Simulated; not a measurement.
Zr$_{2}$Si in space group I4/mcm (No. 140; Zr on 8h, Si on 4a), plane-wave PAW PBE, all energies at zero smearing, with the estimated change up to a 700 eV cutoff added, with one set of potentials and settings (totals compare only within such a set). Cell of 6 atoms (4 Zr, 2 Si): -18011.711 eV.

```json
[
 {"element": "Zr", "reference phase": "P6_3/mmc, 2 atoms in the cell", "E (eV/atom)": "-4183.8362"},
 {"element": "Si", "reference phase": "Fd-3m, 2 atoms in the cell", "E (eV/atom)": "-635.8096"}
]
```

Formation energy per atom, worked out: (-18011.711 − 4×(-4183.8362) − 2×(-635.8096))/6 = -0.791 eV/atom (-76 kJ per mol of atoms), at 0 K, without zero-point energy or fitted corrections.

The workflow started from a Materials Project entry (that database holds measured and hypothetical structures alike); the Crystallography Open Database files this formula in space group No. 140, but the cells were not matched. Its standing as an ambient phase is unchecked. The PBE relaxation kept the symmetry of its start; whether a distortion lowers the energy is not shown. No spin polarisation was allowed. The references are the lowest solids computed at this level, not always the standard phases.

Potentials: the later of the program's two PAW sets.
